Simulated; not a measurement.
CsBH4, in the lowest of the structures calculated here: F-43m (No. 216), cF24; a = 7.225 Å, b = 7.225 Å, c = 7.225 Å, α = 90.00°, β = 90.00°, γ = 90.00°; Cs 4a (0.000, 0.000, 0.000); B 4b (0.500, 0.500, 0.500); H 16e (0.599, 0.599, 0.599). Method: PBEsol (plane waves to 420 eV, PAW, scalar-relativistic). Element references, the lowest calculated here: Cs (Im-3m), H (Pa-3, a generated molecular cell), B (R-3m); gases are represented by their molecular solids.

Total energies (eV/atom, σ → 0; comparable only within this code, potentials and settings):

```csv
phase,E (eV/atom)
CsBH4 (F-43m),-967.227
Cs (Im-3m),-5585.796
H (Pa-3),-15.618
B (R-3m),-152.668
```

Task: What is the formation energy of this F-43m form of CsBH4 from the elements?

Result: E_f = -967.227 − [1 × (-5585.796) + 1 × (-152.668) + 4 × (-15.618)] / 6 = -0.40 eV/atom (-2.4 eV per formula unit).

Static energies, no anion corrections, no zero-point energy. Values are rounded to 0.01 eV/atom. The compounds carry no spin polarisation.
